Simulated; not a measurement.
Input:

YN:
```cif
data_N4Y4
_chemical_formula_sum 'Y4 N4'
_space_group_name_H-M_alt 'Fm-3m'
_space_group_IT_number 225
_space_group_name_Hall '-F 4 2 3'
_cell_length_a 4.90600
_cell_length_b 4.90600
_cell_length_c 4.90600
_cell_angle_alpha 90.000
_cell_angle_beta 90.000
_cell_angle_gamma 90.000
loop_
_atom_site_label
_atom_site_type_symbol
_atom_site_symmetry_multiplicity
_atom_site_Wyckoff_symbol
_atom_site_fract_x
_atom_site_fract_y
_atom_site_fract_z
_atom_site_occupancy
Y1 Y 4 a 0.00000 0.00000 0.00000 1
N1 N 4 b 0.50000 0.50000 0.50000 1
```
(The calculation used a cell of 2 atoms; values per cell refer to that cell.)

This is the PBE-relaxed structure.

All from PBE (plane waves, PAW), unless another level is named. Predict the hole effective mass, band 1 of 3 at the edge.

1.0 along [100], 1.0 along [110], 0.49 along [111] (mₑ).

Next, the formation energy from the elements (no fitted shifts)?

-1.69 eV/atom.

Predict the weight of the conduction-edge state by species (Voronoi cells).

Y 67 %, N 33 %.

The PBE relaxation kept the symmetry of its start. The run is not spin-polarised. The references are the lowest solids computed at this level, not always the standard phases (solids in place of the gases). Scalar-relativistic: spin–orbit coupling is off unless named, which matters more the heavier the elements.

Potentials: the later of the program's two PAW sets.

Edges and masses are those of Kohn–Sham bands, whose gap is no quasiparticle gap.
